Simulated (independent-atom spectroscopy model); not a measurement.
Simulated ion backscattering from a thin film (Rutherford cross sections with L'Ecuyer screening, mean atomic weights, no energy loss or resonances); ideal resolution, and atoms about as light as the ion give no peak. Conditions: 3 MeV ⁷Li ions, scattering angle 120°.

Question: Which composition gives this spectrum?

```
energy (keV)  relative intensity
        2092                 8.1
        2497               100.0
        2578                33.8
```

In this model the signal per atom, relative to the largest, is 0.240 for the peak at 2092, 0.739 for the peak at 2497, 1.00 for the peak at 2578.

A. LaIn₄Ni
B. La₁₁In₉Ni₄
C. LaIn₆Ni₃
D. La₂InNi₂

Answer: A. Assignments: 2092 Ni, 2497 In, 2578 La. Intensity over signal per atom gives Ni 8.1/0.240 ≈ 34, In 100.0/0.739 ≈ 140, La 33.8/1.00 ≈ 34, in the ratio 1 : 4 : 1.
